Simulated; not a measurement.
Si:
```
Si
1.0
    3.82521     0.00000     0.00000
   -1.91261     3.31273     0.00000
    0.00000     0.00000     6.32354
Si
4
Direct
  0.33333   0.66667   0.06298
  0.66667   0.33333   0.93702
  0.66667   0.33333   0.56298
  0.33333   0.66667   0.43702
```

Relaxed with PBEsol. Special points in fractions of this cell's reciprocal vectors: Γ (0.000, 0.000, 0.000); M (0.500, 0.000, 0.000); K (0.333, 0.333, 0.000); A (0.000, 0.000, 0.500); L (0.500, 0.000, 0.500); H (0.333, 0.333, 0.500).

Q: List the band energies nearest the valence-band maximum at these points for PBEsol (plane waves, PAW).

A: In eV from the valence-band maximum; about four levels below and three above (degenerate sets whole), none deeper than 8.9 eV; points with the same levels are listed once.

| k | below | above |
|---|---|---|
| Γ | -1.53 -1.53 -0.36 0.00 0.00 | 0.97 1.95 1.95 |
| M | -4.73 -3.09 -3.06 -1.45 | 0.30 2.28 2.89 |
| K | -5.28 -3.64 -3.64 -3.39 | 0.69 5.29 5.35 5.35 |
| A | -0.94 -0.94 -0.94 -0.94 | 1.75 1.75 2.93 2.93 2.93 2.93 |
| L | -2.48 -2.48 -2.45 -2.45 | 0.82 0.82 1.56 1.56 |
| H | -4.56 -4.56 -2.01 -2.01 | 1.48 1.48 3.50 3.50 |

Space group P6_3/mmc. The workflow started from a Materials Project entry (that database holds measured and hypothetical structures alike); the Crystallography Open Database copy checked does not list it. It is not the phase usual at ambient conditions (space group No. 227). The cell was relaxed with PBEsol under the symmetry of its start; whether a distortion lowers the energy is not shown.

Potentials: the earlier of the program's two PAW sets. The files were generated under PBE; for other functionals the program regenerates the frozen cores, and for LDA and PBEsol the local potential too.
